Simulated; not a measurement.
## Property card for two-dimensional WP$_{4}$Si$_{2}$

WP$_{4}$Si$_{2}$:
```xyz
7
Lattice="3.4777 0.0000 0.0000 -1.7388 3.0118 0.0000 0.0000 0.0000 45.0000" Properties=species:S:1:pos:R:3 pbc="T T F"
P      0.0000     2.0078    17.8157
Si     1.7388     1.0039    18.8361
P      1.7388     1.0039    21.0786
W      0.0000     0.0000    22.5000
P      1.7388     1.0039    23.9214
Si     1.7388     1.0039    26.1639
P      0.0000     2.0078    27.1843
```
Free-standing layer in the xy plane with vacuum along z and no interaction between images.

Method: DFT-PBE with PAW potentials. Lattice and atoms are relaxed at this level; other levels are named.

Structure:

```yaml
In-plane lattice: a = 3.478 Å
distance_between_the_outermost_nuclei: 9.37 Å
```

Electronic structure:

```yaml
band_gap: 0.52 eV (direct)
valence_band_maximum: at K
conduction_band_minimum: at K
Ionisation potential (Kohn–Sham): 5.06 eV
Electron affinity (Kohn–Sham): 4.54 eV
Electron effective mass, in the valley at K: 0.18 mₑ
Hole effective mass, in the valley at K: 0.22 mₑ
Electron effective mass with spin–orbit coupling, in the valley at K: 0.094 mₑ
Hole effective mass with spin–orbit coupling, in the valley at K: 0.10 mₑ
Gap with spin–orbit coupling: 0.28 eV
```

Space group P-6m2 (MA2Z4 (prismatic core, outer Z over the empty site)-type). The layer was typed in or built on a layer type; whether it exists free-standing was not checked. The cell was relaxed with PBE under the symmetry of its start; whether a distortion lowers the energy is not shown. No spin polarisation was allowed. Scalar-relativistic: spin–orbit coupling is off unless named, which matters more the heavier the elements.

Potentials: the later of the program's two PAW sets.
